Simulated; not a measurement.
A starting guess for N:

```xyz
4
Lattice="3.9570 0.0000 0.0000 0.0000 3.9570 0.0000 0.0000 0.0000 5.1090" Properties=species:S:1:pos:R:3 pbc="T T T"
N      0.3878     0.3878     0.0000
N      2.3663     1.5907     2.5545
N      1.5907     2.3663     2.5545
N      3.5692     3.5692     0.0000
```

Q: What pressure and largest force component does the unnamed program at the LDA level (PAW) find here?

A: -1.2 GPa and 0.32 eV/Å.

Q: Cell and atoms are relaxed under the start's symmetry. What changes?

A: The volume shrinks by 14.2 % and the energy changes by -6 meV/atom; space group P4_2/mnm. Structure at the end of this first relaxation, on a coarse k-mesh:
```xyz
4
Lattice="3.7230 0.0000 0.0000 0.0000 3.7230 0.0000 0.0000 0.0000 4.9510" Properties=species:S:1:pos:R:3 pbc="T T T"
N      0.3867     0.3867     0.0000
N      2.2481     1.4748     2.4755
N      1.4748     2.2481     2.4755
N      3.3363     3.3363     0.0000
```

The start of the workflow was typed in or built on a structure type; the Crystallography Open Database copy checked does not list it. It is not the usual solid phase (space group No. 205). The cell was relaxed with LDA under the symmetry of its start; whether a distortion lowers the energy is not shown. The substance is a gas or liquid at ambient conditions. A crystal of weakly bound units computed without a dispersion correction: the cell and the soft elastic constants depend strongly on that.

Potentials: the later of the program's two PAW sets.
